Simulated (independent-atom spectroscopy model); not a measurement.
**X-ray reflectivity of Au / CaF₂ / HfO₂ / InP**

Model calculation of the specular X-ray reflectivity by Parratt recursion with Névot-Croce roughness and Henke factors; no beam divergence or background; θ is the grazing angle of incidence, not 2θ. Photon energy 8047.8 eV; layers from the top.

```tsv
layer	density (g/cm³)	thickness (nm)	roughness of its top (nm)
Au	18.14	20.1	0.12
CaF₂	3.15	2.1	0.23
HfO₂	8.56	16.7	0.61
InP	4.81	substrate	0.99
```

| θ (°) | log₁₀ R |
| --- | --- |
| 0.08 | -0.01 |
| 0.11 | -0.02 |
| 0.14 | -0.02 |
| 0.17 | -0.03 |
| 0.2 | -0.04 |
| 0.23 | -0.04 |
| 0.26 | -0.05 |
| 0.29 | -0.06 |
| 0.32 | -0.07 |
| 0.35 | -0.08 |
| 0.38 | -0.09 |
| 0.41 | -0.10 |
| 0.44 | -0.12 |
| 0.47 | -0.15 |
| 0.5 | -0.21 |
| 0.53 | -0.31 |
| 0.56 | -0.56 |
| 0.59 | -0.87 |
| 0.62 | -0.80 |
| 0.65 | -0.97 |
| 0.68 | -1.39 |
| 0.71 | -1.66 |
| 0.74 | -1.35 |
| 0.77 | -1.24 |
| 0.8 | -1.43 |
| 0.83 | -1.96 |
| 0.86 | -2.33 |
| 0.89 | -1.90 |
| 0.92 | -1.67 |
| 0.95 | -1.66 |
| 0.98 | -1.89 |
| 1.01 | -2.50 |
| 1.04 | -2.87 |
| 1.07 | -2.24 |
| 1.1 | -2.02 |
| 1.13 | -2.00 |
| 1.16 | -2.17 |
| 1.19 | -2.61 |
| 1.22 | -3.40 |
| 1.25 | -2.77 |
| 1.28 | -2.39 |
| 1.31 | -2.29 |
| 1.34 | -2.38 |
| 1.37 | -2.65 |
| 1.4 | -3.20 |
| 1.43 | -3.51 |
| 1.46 | -2.90 |
| 1.49 | -2.63 |
| 1.52 | -2.59 |
| 1.55 | -2.71 |

The reflectivity stays below one half from 0.53° on. Away from its ends the grid shows 6 minima deeper than 0.02 in log₁₀ R, and log₁₀ R is -2.7 at 1.55°. Above the critical angle this step would barely resolve the fastest fringes.
